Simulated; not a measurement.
ZrAg:
```cif
data_Ag2Zr2
_chemical_formula_sum 'Zr2 Ag2'
_space_group_name_H-M_alt 'P4/nmm :1'
_space_group_IT_number 129
_space_group_name_Hall 'P 4ab 2ab -1ab'
_cell_length_a 3.47886
_cell_length_b 3.47886
_cell_length_c 6.61146
_cell_angle_alpha 90.000
_cell_angle_beta 90.000
_cell_angle_gamma 90.000
loop_
_space_group_symop_operation_xyz
  'x, y, z'
  '-y+1/2, x+1/2, z'
  '-x, -y, z'
  'y+1/2, -x+1/2, z'
  'x+1/2, -y+1/2, -z'
  '-y, -x, -z'
  '-x+1/2, y+1/2, -z'
  'y, x, -z'
  '-x+1/2, -y+1/2, -z'
  'y, -x, -z'
  'x+1/2, y+1/2, -z'
  '-y, x, -z'
  '-x, y, z'
  'y+1/2, x+1/2, z'
  'x, -y, z'
  '-y+1/2, -x+1/2, z'
loop_
_atom_site_label
_atom_site_type_symbol
_atom_site_symmetry_multiplicity
_atom_site_Wyckoff_symbol
_atom_site_fract_x
_atom_site_fract_y
_atom_site_fract_z
_atom_site_occupancy
Zr1 Zr 2 c 0.50000 0.00000 0.14439 1
Ag1 Ag 2 c 0.00000 0.50000 0.38739 1
```

Relaxed with r²SCAN.

Q: Which orbitals make up the states near the Fermi level at the r²SCAN level (PAW)?

A: Within 0.5 eV of the Fermi level: Zr 4d 66 %, Ag 5s 6 %, outside the projected shells 19 %. Projections are on Löwdin-orthogonalised atomic valence shells; empty p or d shells of many metals are not among them.

Q: Tabulate the density of states.

A: States/eV per cell of 4 atoms, in 0.25 eV bins, energy from the Fermi level.

| E (eV) | total | Ag 4d | Zr 4d | Ag 5s |
|---|---|---|---|---|
| -7.50 | 0.00 | 0.00 | 0.00 | 0.00 |
| -7.25 | 0.10 | 0.00 | 0.00 | 0.06 |
| -7.00 | 0.26 | 0.01 | 0.00 | 0.16 |
| -6.75 | 0.47 | 0.03 | 0.01 | 0.29 |
| -6.50 | 3.75 | 2.91 | 0.15 | 0.49 |
| -6.25 | 11.13 | 9.61 | 0.41 | 0.76 |
| -6.00 | 14.04 | 12.79 | 0.46 | 0.55 |
| -5.75 | 6.98 | 6.28 | 0.29 | 0.22 |
| -5.50 | 9.75 | 8.69 | 0.51 | 0.21 |
| -5.25 | 7.44 | 6.33 | 0.41 | 0.33 |
| -5.00 | 7.06 | 6.44 | 0.25 | 0.13 |
| -4.75 | 12.82 | 12.02 | 0.30 | 0.12 |
| -4.50 | 9.35 | 8.75 | 0.22 | 0.15 |
| -4.25 | 1.06 | 0.65 | 0.07 | 0.18 |
| -4.00 | 0.89 | 0.36 | 0.10 | 0.22 |
| -3.75 | 0.94 | 0.28 | 0.15 | 0.25 |
| -3.50 | 1.01 | 0.24 | 0.20 | 0.27 |
| -3.25 | 1.08 | 0.22 | 0.25 | 0.28 |
| -3.00 | 1.21 | 0.21 | 0.34 | 0.30 |
| -2.75 | 1.46 | 0.22 | 0.51 | 0.31 |
| -2.50 | 2.19 | 0.25 | 1.09 | 0.39 |
| -2.25 | 2.25 | 0.24 | 1.23 | 0.43 |
| -2.00 | 1.34 | 0.14 | 0.78 | 0.23 |
| -1.75 | 2.33 | 0.20 | 1.39 | 0.30 |
| -1.50 | 4.70 | 0.31 | 3.35 | 0.30 |
| -1.25 | 4.89 | 0.27 | 3.72 | 0.21 |
| -1.00 | 3.93 | 0.15 | 3.16 | 0.27 |
| -0.75 | 2.10 | 0.05 | 1.67 | 0.14 |
| -0.50 | 2.16 | 0.05 | 1.54 | 0.17 |
| -0.25 | 2.19 | 0.06 | 1.46 | 0.16 |
| 0.00 | 2.26 | 0.07 | 1.45 | 0.13 |
| 0.25 | 2.03 | 0.06 | 1.30 | 0.09 |
| 0.50 | 1.58 | 0.05 | 1.14 | 0.06 |
| 0.75 | 2.05 | 0.08 | 1.75 | 0.04 |
| 1.00 | 5.61 | 0.23 | 5.03 | 0.08 |
| 1.25 | 4.94 | 0.22 | 4.39 | 0.08 |
| 1.50 | 4.45 | 0.23 | 3.73 | 0.08 |
| 1.75 | 3.96 | 0.19 | 3.16 | 0.10 |
| 2.00 | 5.05 | 0.22 | 3.82 | 0.28 |
| 2.25 | 4.93 | 0.19 | 3.64 | 0.18 |
| 2.50 | 2.79 | 0.10 | 2.03 | 0.06 |
| 2.75 | 1.13 | 0.04 | 0.82 | 0.03 |
| 3.00 | 0.91 | 0.02 | 0.66 | 0.02 |
| 3.25 | 1.44 | 0.02 | 1.15 | 0.03 |
| 3.50 | 1.91 | 0.03 | 1.60 | 0.04 |
| 3.75 | 2.85 | 0.04 | 2.42 | 0.08 |

The workflow started from a Materials Project entry (that database holds measured and hypothetical structures alike); the Crystallography Open Database files this formula in space group No. 129, but the cells were not matched. Its standing as an ambient phase is unchecked. Symmetry was held in the r²SCAN relaxation; its stability against distortions is not shown here. No spin polarisation was allowed. Spin–orbit coupling is left out wherever it is not named.

Potentials: the later of the program's two PAW sets.
